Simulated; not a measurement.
# ZrHg₃ (P4/mmm) at 3 levels of theory

One geometry, relaxed with PBE; plane waves with PAW potentials, scalar-relativistic unless the row names spin-orbit coupling. No spin polarisation but for the spin–orbit row. Gaps are the least over mesh and band path; pressure is positive in compression.

```yaml
crystal:
  lattice:
    - [4.41850, 0.00000, 0.00000]
    - [0.00000, 4.41850, 0.00000]
    - [0.00000, 0.00000, 4.50471]
  atoms:
    - { symbol: Zr, position: [0.00000, 0.00000, 0.00000] }
    - { symbol: Hg, position: [0.50000, 0.00000, 0.50000] }
    - { symbol: Hg, position: [0.00000, 0.50000, 0.50000] }
    - { symbol: Hg, position: [0.50000, 0.50000, 0.00000] }
```

```tsv
level	cutoff (eV)	k mesh	gap (eV)	pressure (GPa)
PBE	420	8×8×8	0	0.0
```

Q: What comes out on the same cell with PBEsol, PBE with spin-orbit coupling?

A:
```
                       level  cutoff (eV)  k mesh  gap (eV)  pressure (GPa)
                      PBEsol          420   8×8×8         0            -5.1
PBE with spin-orbit coupling          420   8×8×8         0            -1.2
```

Spin-orbit coupling matters for the bands of heavy elements and enters only rows that name it.

Cost: 7 of the runs behind this (inputs of 4 to 8 atoms) took 81 s to 5.2 min of wall time each (median 1.8 min), on one thread of Intel Xeon Platinum 8259CL (Skylake/Cascade Lake). The hosts were shared with other jobs. The program was a development build.
